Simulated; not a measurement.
### Question
SiB$_{2}$Mo$_{5}$ in space group I4/mcm (No. 140; Mo on 16l, Mo on 4c, B on 8h, Si on 4a) is relaxed with LDA (plane waves, PAW). What lattice parameters of the conventional cell result?

### Answer
a = 5.965 Å, c = 10.959 Å.

### Question
Give the free coordinates with the occupied sites.

### Answer
In one choice of origin and axes:

```tsv
atom	site	symmetry	x	y	z
Mo	16l	..m	0.3360	0.1640	0.1394
Mo	4c	4/m..	0.0000	0.0000	0.0000
B	8h	m.2m	0.1214	0.3786	0.0000
Si	4a	422	0.0000	0.0000	0.2500
```

### Question
Is it a metal or does it have a gap at this level?

### Answer
No gap at this level.

The workflow started from an entry of the Crystallography Open Database (COD). Whether it is the stable phase at ambient conditions was not checked. Symmetry was held in the LDA relaxation; its stability against distortions is not shown here. No spin polarisation was allowed. Scalar-relativistic: spin–orbit coupling is off unless named, which matters more the heavier the elements.

Potentials: the later of the program's two PAW sets.
